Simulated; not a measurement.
TaN in space group P-62m (No. 189; Ta on 1a, Ta on 2d, N on 3f) is relaxed with r²SCAN (plane waves, PAW). What lattice parameters of the conventional cell result?

a = 5.202 Å, c = 2.908 Å.

Give the free coordinates with the occupied sites.

In one choice of origin and axes:

```tsv
atom	site	symmetry	x	y	z
Ta	1a	-62m	0.0000	0.0000	0.0000
Ta	2d	-6..	0.3333	0.6667	0.5000
N	3f	m2m	0.0000	0.3923	0.0000
```

Is it a metal or does it have a gap at this level?

No gap at this level.

The r²SCAN relaxation kept the symmetry of its start. No spin polarisation was allowed. Scalar-relativistic: spin–orbit coupling is off unless named, which matters more the heavier the elements.

Potentials: the later of the program's two PAW sets.
